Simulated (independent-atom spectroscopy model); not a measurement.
# X-ray reflectivity of SiO₂ / Nb / Al₂O₃

Calculated: specular X-ray reflectivity by Parratt recursion with Névot-Croce roughness and Henke factors; no beam divergence or background; θ is the grazing angle of incidence, not 2θ. Photon energy 17479.3 eV; layers from the top.

```tsv
layer	density (g/cm³)	thickness (nm)	roughness of its top (nm)
SiO₂	1.99	2.87	0.3
Nb	7.44	21.3	0.5
Al₂O₃	3.95	substrate	0.37
```

(θ (°), log₁₀ R): (0.070, 0.00), (0.090, -0.01), (0.110, -0.01), (0.130, -0.02), (0.150, -0.04), (0.170, -0.20), (0.190, -1.71), (0.210, -1.12), (0.230, -1.56), (0.250, -2.94), (0.270, -2.09), (0.290, -2.12), (0.310, -2.73), (0.330, -4.74), (0.350, -2.99), (0.370, -2.82), (0.390, -3.05), (0.410, -3.85), (0.430, -4.23), (0.450, -3.31), (0.470, -3.18), (0.490, -3.48), (0.510, -4.44), (0.530, -3.74), (0.550, -3.36), (0.570, -3.46), (0.590, -4.00), (0.610, -4.16), (0.630, -3.65), (0.650, -3.60), (0.670, -3.93), (0.690, -4.51), (0.710, -4.06), (0.730, -3.86), (0.750, -4.05), (0.770, -4.67), (0.790, -4.64), (0.810, -4.25), (0.830, -4.29), (0.850, -4.80), (0.870, -5.52), (0.890, -4.80), (0.910, -4.68), (0.930, -5.03), (0.950, -6.55), (0.970, -5.60), (0.990, -5.24), (1.010, -5.45), (1.030, -6.03), (1.050, -5.94)

The reflectivity stays below one half from 0.19° on. Away from its ends the grid shows 11 minima deeper than 0.02 in log₁₀ R, and log₁₀ R is -5.9 at 1.05°.
